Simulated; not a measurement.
hypothetical Ir (diamond)

```yaml
crystal:
  lattice:
    - [0.00000, 2.78369, 2.78369]
    - [2.78369, 0.00000, 2.78369]
    - [2.78369, 2.78369, 0.00000]
  atoms:
    - { symbol: Ir, position: [0.75000, 0.75000, 0.75000] }
    - { symbol: Ir, position: [0.50000, 0.50000, 0.50000] }
```

These are PBE (plane waves to 420 eV, PAW, scalar-relativistic) values and carry that method's errors. Harmonic phonons by density-functional perturbation theory on a 14×14×14 k mesh, in cm⁻¹ and rounded to 5; i marks imaginary ones, q is in fractions of the reciprocal vectors of the cell shown, and the three acoustic modes at Γ are left out. Ir is run without spin polarisation. Ir was placed on the diamond prototype; in this space group it isn't among the measured cells at hand, so it is a hypothetical phase, unless it forms under other conditions; the measured ambient cells at hand have space group No. 225. Ir was relaxed with its symmetry unable to fall. Spin-orbit coupling is left out, though Ir is heavy.

Q: Is the structure dynamically stable at Γ, L = (0.5, 0.0, 0.0), X = (0.5, 0.5, 0.0)?

A: No imaginary mode at these points (lowest 25 cm⁻¹ at X = (0.5, 0.5, 0.0)); other wave vectors were not tested.

Q: List the wavenumbers at Γ, L = (0.5, 0.0, 0.0), X = (0.5, 0.5, 0.0), with degeneracies.

A: 
```tsv
q	wavenumbers (cm⁻¹)
Γ	205 (×3)
L = (0.5, 0.0, 0.0)	35 (×2), 155, 190, 205 (×2)
X = (0.5, 0.5, 0.0)	25 (×2), 170 (×2), 190 (×2)
```
